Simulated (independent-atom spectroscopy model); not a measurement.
BaSrInSbO₆: microprobe k-ratios

Material: BaSrInSbO₆, density 6.422 g/cm³ (from a DFT-relaxed cell). k-ratios are calculated against notional pure-element standards by Monte Carlo with 8000 tracks; absorption is included, secondary fluorescence is not, and H to Be give no line. Absorption of lines under 1 keV comes from tables that are poor there, so their k-ratios are uncertain by tens of per cent; lines near an edge of the matrix are ill-defined too.

Beam 20 keV at normal incidence, take-off angle 40°.

| line | mass share (%) | k-ratio | k / mass fraction | escaping fraction | mean depth (nm) |
| --- | --- | --- | --- | --- | --- |
| Ba Lα | 24.6 | 0.200 | 0.81 | 0.80 | 390 |
| Sr Lα | 15.7 | 0.108 | 0.69 | 0.49 | 440 |
| In Lα | 20.6 | 0.186 | 0.90 | 0.79 | 410 |
| Sb Lα | 21.8 | 0.200 | 0.92 | 0.83 | 410 |
| O Kα | 17.2 | 0.0568 | 0.33 | 0.14 | 480 |

Run: 0.97 s of CPU time on 1 thread of Intel(R) Xeon(R) Processor @ 2.60GHz (shared host), peak memory 0.87 GiB. The time includes the standards where they had not yet been cached.
